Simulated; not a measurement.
**CdI2-type AcS2**

Level of theory: DFT, PBE, scalar-relativistic, no spin polarisation; plane waves to 600 eV with PAW datasets, 8×8×6 k-mesh, Gaussian smearing of 0.05 eV. The datasets are the program's generated set soft_2.

```cif
data_structure
_symmetry_space_group_name_H-M 'P-3m1'
_symmetry_Int_Tables_number 164
_cell_length_a 4.6300
_cell_length_b 4.6300
_cell_length_c 5.4714
_cell_angle_alpha 90.000
_cell_angle_beta 90.000
_cell_angle_gamma 120.000
_cell_volume 101.58
loop_
_atom_site_label
_atom_site_type_symbol
_atom_site_symmetry_multiplicity
_atom_site_Wyckoff_symbol
_atom_site_fract_x
_atom_site_fract_y
_atom_site_fract_z
_atom_site_occupancy
Ac1 Ac 1 a 0.00000 0.00000 0.00000 1
S1 S 2 d 0.33333 0.66667 0.24604 1
```

This is a trial structure made by placing the elements on a prototype's sites, so it needn't be the stable form.

At this volume the pressure is -0.82 GPa; it isn't quite the equilibrium of this level of theory.

The run used a cell of 3 atoms; the mesh refers to it.

| Quantity | Value |
| --- | --- |
| Volume | 33.86 Å³/atom |

(1) Fill in the Bader charges (PBE).

(2) Estimate the f electrons (orthogonalised atomic orbitals) at this level of theory (PBE).

(3) What does PBE give for the band gap?

Answers:

(1) Ac 2.02; S -1.01 e.

(2) Ac 0.50.

(3) zero (metallic).

The calculation's cell holds 33 valence electrons, an odd number. Without magnetic order each band takes two, so one stays part-filled and the crystal must be a metal. A formal count (Ac³⁺, S²⁻) falls 1 electron a formula unit short of closing the anions' shells, so the anion bands keep holes, which fits the metal found.

Scalar-relativistic only: spin–orbit splittings of the heavy atoms' levels are missing. Spin polarisation wasn't tried. The structure is layered, and this functional has no dispersion term, so the layers' spacing is poorly fixed, often too long, and so is what hangs on it.

Time and hardware: the PBE single point behind this (3 atoms in its input) took 82 s of wall time on 2 threads (processor not recorded). The program was a development build.
